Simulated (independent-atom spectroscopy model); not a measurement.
X-ray reflectivity of TiN / ZnO / Al₂O₃ / WSe₂ / MgO

Calculated: specular X-ray reflectivity by Parratt recursion with Névot-Croce roughness and Henke factors; no beam divergence or background; θ is the grazing angle of incidence, not 2θ. Photon energy 8047.8 eV; layers from the top.

| layer | density (g/cm³) | thickness (nm) | roughness of its top (nm) |
| --- | --- | --- | --- |
| TiN | 4.52 | 7.73 | 0.52 |
| ZnO | 5.41 | 24.6 | 0.66 |
| Al₂O₃ | 3.88 | 15.7 | 0.35 |
| WSe₂ | 8.86 | 7.53 | 0.53 |
| MgO | 3.58 | substrate | 0.42 |

(θ (°), log₁₀ R): (0.070, -0.01), (0.090, -0.02), (0.110, -0.02), (0.130, -0.03), (0.150, -0.03), (0.170, -0.04), (0.190, -0.04), (0.210, -0.05), (0.230, -0.06), (0.250, -0.07), (0.270, -0.09), (0.290, -0.12), (0.310, -0.25), (0.330, -0.34), (0.350, -1.08), (0.370, -0.49), (0.390, -1.35), (0.410, -0.81), (0.430, -1.04), (0.450, -1.57), (0.470, -0.93), (0.490, -1.12), (0.510, -2.05), (0.530, -1.42), (0.550, -1.35), (0.570, -2.05), (0.590, -2.61), (0.610, -1.90), (0.630, -2.16), (0.650, -3.08), (0.670, -2.42), (0.690, -2.34), (0.710, -2.59), (0.730, -2.60), (0.750, -2.82), (0.770, -4.60), (0.790, -2.66), (0.810, -2.34), (0.830, -2.60), (0.850, -3.77)

The reflectivity stays below one half from 0.33° on. Away from its ends the grid shows 7 minima deeper than 0.02 in log₁₀ R, and log₁₀ R is -3.8 at 0.85°. Above the critical angle this step would barely resolve the fastest fringes.
